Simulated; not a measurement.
Input file for the program:

Input:
```yaml
crystal:
  lattice:
    - [2.3950046599, 1.3827565851, 11.5957981852]
    - [-2.3950046599, 1.3827565851, 11.5957981852]
    - [0.0, -2.7655131702, 11.5957981852]
  atoms:
    - { symbol: K, position: [0.0, 0.0, 0.0] }
    - { symbol: K, position: [0.7777765025, 0.7777765025, 0.7777765025] }
    - { symbol: K, position: [0.2222234975, 0.2222234975, 0.2222234975] }
kpoints:
  mp_grid: { grid: [10, 10, 10] }
  band_path:
    path:
      - [[0.0, 0.0, 0.0], [0.5, 0.5, 0.5], [0.823853539, 0.176146461, 0.5]]  # Γ-T-H_2
      - [[0.5, -0.176146461, 0.176146461], [0.5, 0.0, 0.0], [0.0, 0.0, 0.0], [0.3380732305, -0.3380732305, 0.0]]  # H_0-L-Γ-S_0
      - [[0.6619267695, 0.0, 0.3380732305], [0.5, 0.0, 0.5], [0.0, 0.0, 0.0]]  # S_2-F-Γ
    npoints: 16
hamiltonian:
  xc: r2scan
  pseudopotentials: { kind: paw }
scf:
  n_extra_bands: 8
  convergence: { dr2_threshold: 0.0000000001 }
  occupations: { method: gaussian, width: 0.1 }
checkpoint: { write: metal.run }
output:
  forces: true
  stress: true
  eigenvalues: true
  cutoff_correction: 700 eV
  dos:
    e_range: [-15.0, 12.0]
    de: 0.05
    nscf_kmesh: { grid: [15, 15, 15] }
    projected: { site_lists: { cell: [K] } }
```

Output (shortened):

```
basis.fft_grid_basis auto: the FFT boxes are laid along the combinations [[1, 0, -1], [0, 1, -1], [0, 0, 1]] of the cell's own vectors, 4.790, 4.790 and 11.921 …
Pseudopotential: K, paw, valence charge 9
Functional definition: r2SCAN
Crystal: 3 atoms, lattice volume = 230.411 Å³
Basis set: ecut = 500 eV, 5821 PW (Γ), FFT grids on a1−a3, a2−a3, a3, exchange–correlation on 144×144×360 points (64 copies of the dense FFT grid, shifted against one another)
Bands: 22, of which v1, the nominal top of the filled ones, is band 14 counted from 1 (13 counted from 0)
Symmetry: 12 space group operations
Space group: R-3m (ITA 166), of the structure as read, at distance tolerance 6.1e-5 Å
k-points: 116 of 1000
SCF iter   1: F=—  HF=-4627.440603 eV  |F-HF|=—  |Δ(HF+E_count)|=         —  Δρ=2.19e-3  dr2=4.89e-3  dr2_τ=3.91e-4  ethr=1.77e-3  ⟨swp⟩=6.8  Hψ=13953  notcnv=0  defer=21
preconditioner: auto → Kerker (q_TF=auto, 1.909 Å⁻¹)
SCF iter   2: F=—  HF=-4627.440011 eV  |F-HF|=—  |Δ(HF+E_count)|=   5.92e-4  Δρ=1.15e-3  dr2=1.72e-3  dr2_τ=4.75e-5  ethr=1.81e-5  ⟨swp⟩=3.0  Hψ=5505  notcnv=0  defer=278
SCF iter   3: F=—  HF=-4627.441682 eV  |F-HF|=—  |Δ(HF+E_count)|=   1.67e-3  Δρ=2.07e-4  dr2=2.93e-4  dr2_τ=1.97e-6  ethr=6.39e-6  ⟨swp⟩=2.7  Hψ=3805  notcnv=0  defer=278
SCF iter   4: F=—  HF=-4627.441712 eV  |F-HF|=—  |Δ(HF+E_count)|=   2.97e-5  Δρ=6.35e-5  dr2=1.22e-5  dr2_τ=2.60e-7  ethr=1.08e-6  ⟨swp⟩=2.9  Hψ=3538  notcnv=0  defer=278
SCF iter   5: F=—  HF=-4627.441702 eV  |F-HF|=—  |Δ(HF+E_count)|=   9.58e-6  Δρ=2.04e-5  dr2=2.77e-6  dr2_τ=6.52e-8  ethr=4.52e-8  ⟨swp⟩=2.0  Hψ=3470  notcnv=0  defer=278
SCF iter   6: F=—  HF=-4627.441774 eV  |F-HF|=—  |Δ(HF+E_count)|=   7.17e-5  Δρ=8.40e-6  dr2=3.90e-7  dr2_τ=9.71e-9  ethr=1.03e-8  ⟨swp⟩=2.0  Hψ=3454  notcnv=0  defer=278
SCF iter   7: F=—  HF=-4627.441773 eV  |F-HF|=—  |Δ(HF+E_count)|=   6.97e-7  Δρ=1.72e-6  dr2=2.18e-8  dr2_τ=2.74e-10  ethr=1.44e-9  ⟨swp⟩=2.9  Hψ=3531  notcnv=0  defer=278
SCF iter   8: F=—  HF=-4627.441773 eV  |F-HF|=—  |Δ(HF+E_count)|=   2.58e-9  Δρ=3.59e-7  dr2=6.79e-10  dr2_τ=1.62e-11  ethr=8.07e-11  ⟨swp⟩=2.0  Hψ=3492  notcnv=0  defer=278
SCF iter   9: F=-4627.441773 eV  HF=-4627.441773 eV  |F-HF|=1.46e-11  |Δ(HF+E_count)|=  3.78e-10  Δρ=1.01e-7  dr2=6.36e-11  dr2_τ=5.63e-13  ethr=1.00e-12  ⟨swp⟩=10.6  Hψ=12722  notcnv=0
SCF 1 converged in 9 iterations: F = -4627.441773 eV  dr2 = 6.36e-11
NSCF: frozen V_eff on 115 k-points
NSCF: frozen V_eff on 344 k-points
SCF converged after 9 iterations
Free energy (F): -4627.441773 eV
Harris-Foulkes:  -4627.441773 eV  (|F-HF|=1.46e-11)
Internal energy: -4627.432052 eV  (E = F + TS)
E sigma→0 (E₀):  -4627.436913 eV
Entropy (-TS):   -0.009721 eV (-3.240 meV/atom)
Estimated correction to a cutoff of 700 eV: -0.001906 eV
Fermi energy:    1.627867 eV
--- Per-component energies (eV) ---
  E_band       = -453.397619
  E_kinetic    = 756.453956
  E_local      = -2290.898959  (includes V_loc(G=0)·N_el)
  E_nonlocal   = 38.283797
  E_hartree    = 818.350182
  E_xc         = -396.616436
  E_vxc        = -551.993368  (∫ρ·V_xc dr)
  E_paw        = -2363.679798  (= ΣΔE_a)
  E_vpaw       = -75.501257  (= ΣTr[D̂ρ^β])
  E_aug_tail   = -0.000007  (compensation charges beyond the density's cutoff)
  E_vtau       = 33.557902  (kinetic-family band-sum trace: ∫τ·v_τ [+ j·A + Jᵃ·Aᵃ] dr)
  E_ewald      = -1188.736232
  E_core_change = -0.588555  (= ΣΔE_core)
  E_smearing   = -0.009721  (= −TS)
  E_closure    =  0.000000  (closes the sum)
  Σ components = -4627.441773   (vs F -4627.441773, Δ=0.00e0)
  [band-id]    e_kinetic+e_local+e_nonlocal+2·e_hartree+e_vxc+e_vpaw+e_augmentation_tail+e_vtau = -453.397572   (vs E_band -453.397619, Δ=4.69e-5)
--- Forces (eV/Å), atoms counted from 1 ---
  atom   1  K      0.00000000     0.00000000     0.00000000
  atom   2  K      0.00000000     0.00000000    -0.00012360
  atom   3  K      0.00000000     0.00000000     0.00012360
  max |Σ_I F_I| component: 0.0 eV/Å
--- Stress (GPa, compression-positive) ---
       -0.000293       0.000000       0.000000
        0.000000      -0.000293       0.000000
        0.000000       0.000000       0.000465
  P = ⅓ Tr σ =  0.0000 GPa ( 0.000 kbar)
--- Band table (eV; the first three rows and the last of 116) ---
  k-point 0: bands = ["-31.9651", "-31.9626", "-31.9625", "-14.6871", "-14.6870", "-14.6468", "-14.6468", "-14.6467", "-14.6467", "-14.6403", "-14.6401", "-14.6401", "-0.6080", "0.6973", "0.6974", "3.8193", "3.8235", "6.0513", "6.0513", "6.1403", "6.1403", "6.2679"]
  k-point 1: bands = ["-31.9649", "-31.9625", "-31.9623", "-14.6880", "-14.6847", "-14.6511", "-14.6494", "-14.6482", "-14.6477", "-14.6446", "-14.6411", "-14.6408", "-0.4995", "0.7136", "0.8772", "3.7631", "3.9838", "5.6386", "5.7096", "6.0931", "6.1272", "6.1694"]
  k-point 2: bands = ["-31.9641", "-31.9622", "-31.9618", "-14.6874", "-14.6833", "-14.6612", "-14.6569", "-14.6553", "-14.6514", "-14.6506", "-14.6433", "-14.6427", "-0.1793", "0.9235", "1.2424", "3.8027", "4.1918", "4.8083", "5.0101", "5.5619", "6.1541", "6.1995"]
  k-point 115: bands = ["-31.9643", "-31.9643", "-31.9617", "-14.7024", "-14.6561", "-14.6560", "-14.6489", "-14.6489", "-14.6424", "-14.6424", "-14.6423", "-14.6423", "-0.2686", "-0.2685", "2.1264", "2.1509", "5.4298", "5.4492", "6.0277", "6.0277", "6.2198", "6.2198"]
```

Cost: around 3 core-minutes (rough) on shared cores.

The workflow started from a Materials Project entry (that database holds measured and hypothetical structures alike); the Crystallography Open Database copy checked does not list it. It is not the phase usual at ambient conditions (space group No. 229). The cell was relaxed with r²SCAN under the symmetry of its start; whether a distortion lowers the energy is not shown.

Potentials: the later of the program's two PAW sets.

The program is a plane-wave DFT code.
